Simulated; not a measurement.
Task: Name crystals whose computed values (the unnamed program at the PBE level (PAW)) fall in these windows: B₀ by P(V) fit (GPa) 50 to 66; electron conductivity mass (mₑ) 0.040 to 0.048; gap (eV) 0.43 to 0.56.

Result: 

```
crystal        B₀ by P(V) fit (GPa)  electron conductivity mass (mₑ)  gap (eV)
-------------  --------------------  -------------------------------  --------
InP, wurtzite                  59.2                            0.043      0.50
```
Others may fit too.

Not the usual ambient phase: InP, wurtzite. The cell was relaxed under the symmetry of its start. Spin–orbit coupling is left out wherever it is not named.

Potentials: the later of the program's two PAW sets.
